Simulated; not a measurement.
YbTl3 (Cu3Au type, space group No. 221), a = 4.7649 Å, b = 4.7649 Å, c = 4.7649 Å, α = 90.00°, β = 90.00°, γ = 90.00°.

Relaxed with r²SCAN.

Tabulate the valence density and the electron localisation function along the shortest Tl–Yb contact (3.37 Å), plane-wave PAW r²SCAN.



| distance from Tl (Å) | density (e/Å³) | ELF |
|---|---|---|
| 0.34 | 6.07 | 0.01 |
| 0.51 | 3.97 | 0.11 |
| 0.67 | 2.33 | 0.28 |
| 0.84 | 1.25 | 0.39 |
| 1.01 | 0.66 | 0.38 |
| 1.18 | 0.36 | 0.35 |
| 1.35 | 0.22 | 0.37 |
| 1.52 | 0.15 | 0.34 |
| 1.68 | 0.12 | 0.21 |
| 1.85 | 0.11 | 0.09 |
| 2.02 | 0.13 | 0.06 |
| 2.19 | 0.24 | 0.13 |
| 2.36 | 0.55 | 0.35 |
| 2.53 | 1.48 | 0.60 |
| 2.70 | 4.22 | 0.76 |
| 2.86 | 10.94 | 0.81 |
| 3.03 | 22.63 | 0.78 |

The density is the valence pseudo-density with augmentation charge, so density and ELF within about 1 Å of a nucleus are not all-electron values.

Space group Pm-3m (Cu3Au type). The workflow started from an entry of the Crystallography Open Database (COD). Whether it is the stable phase at ambient conditions was not checked. The r²SCAN relaxation kept the symmetry of its start; its stability against distortions is not shown here. The workflow began spin-polarised and lost its moments. The result is for this non-magnetic state; the cell holds one Yb atom, so antiferromagnetic order was not tried. The 4f shell is in the valence. No Hubbard U is applied. Scalar-relativistic: spin–orbit coupling is off unless named, which matters more the heavier the elements.

Potentials: the later of the program's two PAW sets.
